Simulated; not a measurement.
A starting guess for TiSiB:

```xyz
6
Lattice="1.5316 -6.6742 0.0000 1.5316 6.6742 0.0000 0.0000 0.0000 2.9588" Properties=species:S:1:pos:R:3 pbc="T T T"
Si     1.5316    -2.6525     0.7397
Si     1.5316     2.6525     2.2191
B      1.5316     0.4490     2.2191
B      1.5316    -0.4490     0.7397
Ti     1.5316     5.4791     2.2191
Ti     1.5316    -5.4791     0.7397
```

Q: What pressure and largest force component does PBE (plane waves, PAW) find here?

A: 25.8 GPa and 1.48 eV/Å.

Q: Cell and atoms are relaxed under the start's symmetry. What changes?

A: The volume grows by 11.3 % and the energy changes by -133 meV/atom; space group Cmcm. Structure at the end of this first relaxation, on a coarse k-mesh:
```xyz
6
Lattice="1.6602 -6.6335 0.0000 1.6602 6.6335 0.0000 0.0000 0.0000 3.0573" Properties=species:S:1:pos:R:3 pbc="T T T"
Si     1.6602    -2.6740     0.7643
Si     1.6602     2.6740     2.2930
B      1.6602     0.4143     2.2930
B      1.6602    -0.4143     0.7643
Ti     1.6602     5.3948     2.2930
Ti     1.6602    -5.3948     0.7643
```

The start of the workflow was typed in or built on a structure type; neither database checked (COD, Materials Project) lists it. Whether it is the stable phase at ambient conditions was not checked. Symmetry was held in the PBE relaxation; whether a distortion lowers the energy is not shown. The run is not spin-polarised.

Potentials: the later of the program's two PAW sets.
